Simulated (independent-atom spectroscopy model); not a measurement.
## Angle-resolved photoemission from 1.9 nm CaF₂ on SiC

Model calculation of the angle-resolved photoelectron peak ratio of a uniform film on a substrate, with effective attenuation lengths from TPP-2M inelastic mean free paths (nominal band gaps) corrected for elastic scattering by the single-scattering albedo, Dirac-Hartree-Slater cross sections, magic-angle geometry in the dipole approximation. Angles are from the surface normal. Film CaF₂ (2.96 g/cm³) on SiC (3.21 g/cm³), photon energy 1253.6 eV, peaks F 1s (film) and C 1s (substrate).

Attenuation lengths: 1.60 nm for the film peak in the film, 2.52 nm for the substrate peak in the film and 1.93 nm in the substrate.

The ratio is R = R∞·[1 − exp(−d/(L_f cos θ))]/exp(−d/(L_s cos θ)), with L_f and L_s the first two lengths and R∞ = 3.386 the ratio of the bulk signals, which holds the third.

| emission angle (°) | film/substrate ratio |
| --- | --- |
| 0 | 4.99 |
| 10 | 5.09 |
| 20 | 5.41 |
| 30 | 6.02 |
| 40 | 7.13 |
| 45 | 7.99 |
| 50 | 9.20 |
| 55 | 11.0 |
